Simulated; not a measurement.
A run. Input:

Input:
```yaml
crystal:
  lattice:
    - [-1.2498171419, 1.2498171419, 1.2498171419]
    - [1.2498171419, -1.2498171419, 1.2498171419]
    - [1.2498171419, 1.2498171419, -1.2498171419]
  atoms:
    - { symbol: Be, position: [0.0, 0.0, 0.0] }
kpoints:
  mp_grid: { grid: [23, 23, 23] }
  band_path:
    path:
      - [[0.0, 0.0, 0.0], [0.5, -0.5, 0.5], [0.0, 0.0, 0.5], [0.0, 0.0, 0.0], [0.25, 0.25, 0.25], [0.5, -0.5, 0.5]]  # Γ-H-N-Γ-P-H
      - [[0.25, 0.25, 0.25], [0.0, 0.0, 0.5]]  # P-N
    npoints: 18
hamiltonian:
  xc: r2scan
  pseudopotentials: { paw: { folder: ./paw }, kind: paw }
scf:
  n_extra_bands: 8
  convergence: { dr2_threshold: 0.0000000001 }
  occupations: { method: gaussian, width: 0.1 }
checkpoint: { write: metal.run }
output:
  forces: true
  stress: true
  eigenvalues: true
  cutoff_correction: 700 eV
  dos:
    e_range: [-15.0, 12.0]
    de: 0.05
    nscf_kmesh: { grid: [35, 35, 35] }
    projected: { site_lists: { cell: [Be] } }
```

Output (shortened):

```
Pseudopotential: Be, paw, valence charge 2
Functional definition: r2SCAN
Crystal: 1 atoms, lattice volume = 7.809 Å³
Basis set: ecut = 500 eV, 201 PW (Γ), exchange–correlation on 64×64×64 points (64 copies of the dense FFT grid, shifted against one another)
Bands: 9, of which v1, the nominal top of the filled ones, is band 1 counted from 1 (0 counted from 0)
Symmetry: 48 space group operations
Space group: Im-3m (ITA 229), of the structure as read, at distance tolerance 2.0e-5 Å
k-points: 364 of 12167
iter 1 solved again at ethr=1.07e-4 eV; its pass at ethr=3.10e-3 eV (dr2=2.14e-3 eV) is discarded
SCF iter   1: F=—  HF=-93.203012 eV  |F-HF|=—  |Δ(HF+E_count)|=         —  Δρ=7.36e-3  dr2=2.14e-3  dr2_τ=2.97e-2  ethr=1.07e-4  ⟨swp⟩=1.8  Hψ=28117  notcnv=0
preconditioner: auto → none
SCF iter   2: F=—  HF=-93.233009 eV  |F-HF|=—  |Δ(HF+E_count)|=   3.00e-2  Δρ=4.26e-3  dr2=8.13e-4  dr2_τ=1.89e-4  ethr=1.07e-4  ⟨swp⟩=2.3  Hψ=6543  notcnv=0
SCF iter   3: F=—  HF=-93.238316 eV  |F-HF|=—  |Δ(HF+E_count)|=   5.31e-3  Δρ=8.35e-4  dr2=3.70e-5  dr2_τ=2.69e-6  ethr=4.06e-5  ⟨swp⟩=2.7  Hψ=5782  notcnv=0
SCF iter   4: F=—  HF=-93.238309 eV  |F-HF|=—  |Δ(HF+E_count)|=   7.08e-6  Δρ=3.80e-4  dr2=7.57e-6  dr2_τ=3.08e-7  ethr=1.85e-6  ⟨swp⟩=1.0  Hψ=3276  notcnv=0
SCF iter   5: F=—  HF=-93.238308 eV  |F-HF|=—  |Δ(HF+E_count)|=   1.09e-6  Δρ=9.67e-6  dr2=3.98e-9  dr2_τ=1.84e-10  ethr=3.78e-7  ⟨swp⟩=1.0  Hψ=3276  notcnv=0
SCF iter   6: F=—  HF=-93.238308 eV  |F-HF|=—  |Δ(HF+E_count)|=   1.01e-7  Δρ=1.02e-6  dr2=4.70e-11  dr2_τ=4.53e-12  ethr=5.00e-12  ⟨swp⟩=2.9  Hψ=8853  notcnv=0
SCF iter   7: F=-93.238308 eV  HF=-93.238308 eV  |F-HF|=0.00e0  |Δ(HF+E_count)|=  1.39e-11  Δρ=7.90e-8  dr2=2.67e-13  dr2_τ=5.51e-15  ethr=2.35e-12  ⟨swp⟩=2.0  Hψ=8376  notcnv=0
SCF 1 converged in 7 iterations: F = -93.238308 eV  dr2 = 2.67e-13
NSCF: frozen V_eff on 110 k-points
NSCF: frozen V_eff on 1140 k-points
SCF converged after 7 iterations
Free energy (F): -93.238308 eV
Harris-Foulkes:  -93.238308 eV  (|F-HF|=0.00e0)
Internal energy: -93.237358 eV  (E = F + TS)
E sigma→0 (E₀):  -93.237833 eV
Entropy (-TS):   -0.000950 eV (-0.950 meV/atom)
Estimated correction to a cutoff of 700 eV: -0.000123 eV
Fermi energy:    9.284410 eV
--- Per-component energies (eV) ---
  E_band       = 5.820310
  E_kinetic    = 21.440331
  E_local      = 3.692202  (includes V_loc(G=0)·N_el)
  E_nonlocal   = 3.480272
  E_hartree    = 0.025525
  E_xc         = -19.531408
  E_vxc        = -22.304938  (∫ρ·V_xc dr)
  E_paw        = -60.403182  (= ΣΔE_a)
  E_vpaw       = -1.415425  (= ΣTr[D̂ρ^β])
  E_aug_tail   =  0.000000  (compensation charges beyond the density's cutoff)
  E_vtau       = 0.876817  (kinetic-family band-sum trace: ∫τ·v_τ [+ j·A + Jᵃ·Aᵃ] dr)
  E_ewald      = -41.929071
  E_core_change = -0.012027  (= ΣΔE_core)
  E_smearing   = -0.000950  (= −TS)
  E_closure    = 0.000000  (closes the sum)
  Σ components = -93.238308   (vs F -93.238308, Δ=0.00e0)
  [band-id]    e_kinetic+e_local+e_nonlocal+2·e_hartree+e_vxc+e_vpaw+e_augmentation_tail+e_vtau = 5.820310   (vs E_band 5.820310, Δ=1.08e-7)
--- Forces (eV/Å), atoms counted from 1 ---
  atom   1  Be     0.00000000     0.00000000     0.00000000
  max |Σ_I F_I| component: 0.0 eV/Å
--- Stress (GPa, compression-positive) ---
        0.015886       0.000000       0.000000
        0.000000       0.015886       0.000000
        0.000000       0.000000       0.015886
  P = ⅓ Tr σ = 0.0159 GPa (0.159 kbar)
--- Band table (eV; the first three rows and the last of 364) ---
  k-point 0: bands = ["-3.9652", "30.4542", "30.4542", "30.4542", "41.5128", "41.5128", "41.5128", "44.3093", "44.3093"]
  k-point 1: bands = ["-3.8933", "30.0753", "30.1383", "30.3635", "40.5897", "40.5920", "42.0118", "43.1175", "43.3908"]
  k-point 2: bands = ["-3.6775", "28.9120", "29.3316", "30.0960", "38.7102", "38.9787", "42.4892", "43.3679", "43.4136"]
  k-point 363: bands = ["13.1581", "13.6933", "13.6933", "19.3772", "19.8863", "29.1594", "58.7886", "58.7886", "59.4271"]
```

Cost: roughly 9 core-seconds on shared cores.

The workflow started from a Materials Project entry (that database holds measured and hypothetical structures alike); the Crystallography Open Database copy checked does not list it. It is not the phase usual at ambient conditions (space group No. 194). The cell was relaxed with r²SCAN under the symmetry of its start; its stability against distortions is not shown here.

Potentials: the earlier of the program's two PAW sets. The files were generated under PBE; for other functionals the program regenerates the frozen cores, and for LDA and PBEsol the local potential too.

The program is a plane-wave DFT code.
